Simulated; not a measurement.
AgW:
```xyz
4
Lattice="4.5875 0.0000 0.0000 0.0000 2.7019 0.0000 0.0000 0.0000 5.1507" Properties=species:S:1:pos:R:3 pbc="T T T"
W      1.1469     0.0000     4.4603
W      3.4406     0.0000     0.6904
Ag     1.1469     1.3509     1.8619
Ag     3.4406     1.3509     3.2888
```

Relaxed with PBEsol. Special points in fractions of this cell's reciprocal vectors: Γ (0.000, 0.000, 0.000); X (0.500, 0.000, 0.000); S (0.500, 0.500, 0.000); Y (0.000, 0.500, 0.000); Z (0.000, 0.000, 0.500); U (0.500, 0.000, 0.500); R (0.500, 0.500, 0.500); T (0.000, 0.500, 0.500).

Question: List the band energies nearest the Fermi level at these points for plane-wave PAW PBEsol.

Answer: In eV from the Fermi level; about four levels below and three above (degenerate sets whole), none deeper than 8.9 eV; points with the same levels are listed once.

```tsv
k	below	above
Γ	-2.52 -2.17 -1.83 -0.16	1.14 1.75 2.44
X	-1.87 -1.87 -0.02 -0.02	2.02 2.02 2.45 2.45
S	-1.26 -1.26 -0.88 -0.88	3.02 3.02 3.79 3.79
Y	-2.53 -1.82 -1.64 -0.52	0.14 0.55 1.23
Z	-3.06 -2.63 -2.06 -1.78	0.78 1.71 2.27
U	-2.25 -2.25 -1.04 -1.04	1.69 1.69 3.11 3.11
R	-1.23 -1.23 -0.72 -0.72	0.65 0.65 1.79 1.79
T	-1.45 -1.32 -0.72 -0.55	1.00 1.46 2.49
```

Space group Pmma. The start of the workflow was typed in or built on a structure type; neither database checked (COD, Materials Project) lists it. Whether it is the stable phase at ambient conditions was not checked. The cell was relaxed with PBEsol under the symmetry of its start. At this level the phase is dynamically unstable (imaginary phonons). The run is not spin-polarised. Its formation energy is positive at this level, so the cell may be metastable or incomplete. Spin–orbit coupling is left out wherever it is not named.

Potentials: the earlier of the program's two PAW sets. The files were generated under PBE; for other functionals the program regenerates the frozen cores, and for LDA and PBEsol the local potential too.
